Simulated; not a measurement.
Problem. ZrRu (CsCl type, space group No. 221) is relaxed with PBE in a plane-wave PAW code. What lattice parameters of the conventional cell result?

Solution. a = 3.270 Å.

Space group Pm-3m (CsCl type). The first step of the workflow began from a Materials Project structure, measured or hypothetical; the Crystallography Open Database files this formula in space group No. 221, but the cells were not matched. Whether it is the stable phase at ambient conditions was not checked. Symmetry was held in the PBE relaxation; whether a distortion lowers the energy is not shown. The run is not spin-polarised.

Potentials: the later of the program's two PAW sets.
